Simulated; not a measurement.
Zr3N4 in space group I-43d (No. 220; N on 16c, Zr on 12a), plane-wave PAW PBEsol, all energies at zero smearing, with the estimated change up to a 700 eV cutoff added, with one set of potentials and settings (totals compare only within such a set). Cell of 14 atoms (8 N, 6 Zr): -27823.209 eV.

| element | reference phase | E (eV/atom) |
|---|---|---|
| N | P2_13, 8 atoms in the cell | -378.4882 |
| Zr | P6/mmm, 3 atoms in the cell | -4128.6456 |

Formation energy per atom, worked out: (-27823.209 − 8×(-378.4882) − 6×(-4128.6456))/14 = -1.674 eV/atom (-161 kJ per mol of atoms), at 0 K, without zero-point energy or fitted corrections.

The cell was relaxed with PBEsol under the symmetry of its start. No spin polarisation was allowed. The references are the lowest solids computed at this level, not always the standard phases (solids in place of the gases).

Potentials: the later of the program's two PAW sets.
